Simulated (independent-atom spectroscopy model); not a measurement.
**Simulated characterisation of ZrN**

Density 7.09 g/cm³ (nominal value); formula mass 105 g/mol; mass fractions Zr 86.7 %, N 13.3 %.

**Electron backscattering and penetration.** Simulated by single-scattering Monte Carlo in a thick homogeneous target (6000 tracks per energy, so values carry statistical noise): Dirac partial-wave elastic cross sections of free atoms and continuous slowing down by the Joy-Luo formula, without straggling or secondary electrons. Tracks are followed down to 3 % of the beam energy or 100 eV, whichever is larger.

Beam tilt 0° from the normal.

| beam (keV) | backscatter coefficient | mean exit energy / beam energy | depth holding 99 % of tracks (nm) | median deposition depth (nm) | radius holding 90 % of exits (nm) |
| --- | --- | --- | --- | --- | --- |
| 2 | 0.31 | 0.69 | 37 | 11 | 17 |
| 15 | 0.32 | 0.70 | 800 | 240 | 430 |
| 20 | 0.32 | 0.70 | 1300 | 400 | 740 |

**Electron backscattering and penetration.** Monte Carlo simulation with 6000 electron tracks, free-atom Dirac elastic cross sections and the Joy-Luo stopping power; no straggling, secondaries or channelling.

Beam tilt 30° from the normal.

```
beam (keV)  backscatter coefficient  mean exit energy / beam energy  depth holding 99 % of tracks (nm)  median deposition depth (nm)  radius holding 90 % of exits (nm)
         3                     0.35                            0.70                                 65                            18                                 33
         7                     0.37                            0.72                                230                            68                                130
        15                     0.37                            0.71                                780                           230                                460
```

**Electron backscattering and penetration.** Simulated by single-scattering Monte Carlo in a thick homogeneous target (6000 tracks per energy, so values carry statistical noise): Dirac partial-wave elastic cross sections of free atoms and continuous slowing down by the Joy-Luo formula, without straggling or secondary electrons. Tracks are followed down to 3 % of the beam energy or 100 eV, whichever is larger.

Beam tilt 30° from the normal.

| beam (keV) | backscatter coefficient | mean exit energy / beam energy | depth holding 99 % of tracks (nm) | median deposition depth (nm) | radius holding 90 % of exits (nm) |
| --- | --- | --- | --- | --- | --- |
| 5 | 0.35 | 0.71 | 140 | 40 | 75 |
| 10 | 0.36 | 0.72 | 400 | 120 | 230 |
| 15 | 0.37 | 0.72 | 790 | 230 | 450 |

**Microprobe k-ratios.** k-ratios are calculated against notional pure-element standards by Monte Carlo with 8000 tracks; absorption is included, secondary fluorescence is not, and H to Be give no line. Absorption of lines under 1 keV comes from tables that are poor there, so their k-ratios are uncertain by tens of per cent; lines near an edge of the matrix are ill-defined too.

Beam 20 keV at normal incidence, take-off angle 40°.

| line | mass share (%) | k-ratio | k / mass fraction | escaping fraction | mean depth (nm) |
| --- | --- | --- | --- | --- | --- |
| Zr Lα | 86.7 | 0.840 | 0.97 | 0.75 | 390 |
| N Kα | 13.3 | 0.0174 | 0.13 | 0.04 | 430 |

**Electron backscattering and penetration.** Simulated by single-scattering Monte Carlo in a thick homogeneous target (6000 tracks per energy, so values carry statistical noise): Dirac partial-wave elastic cross sections of free atoms and continuous slowing down by the Joy-Luo formula, without straggling or secondary electrons. Tracks are followed down to 3 % of the beam energy or 100 eV, whichever is larger.

Beam tilt 60° from the normal.

| beam (keV) | backscatter coefficient | mean exit energy / beam energy | depth holding 99 % of tracks (nm) | median deposition depth (nm) | radius holding 90 % of exits (nm) |
| --- | --- | --- | --- | --- | --- |
| 2 | 0.48 | 0.73 | 31 | 7.3 | 20 |
| 10 | 0.51 | 0.78 | 380 | 98 | 230 |
| 50 | 0.53 | 0.80 | 5300 | 1500 | 3300 |

Cost: 5 timed runs behind this took 0.81 to 1.8 s of wall time each (median 1.1 s), on one thread of Intel Xeon at 2.6 GHz (Ice Lake). The hosts were shared with other jobs.
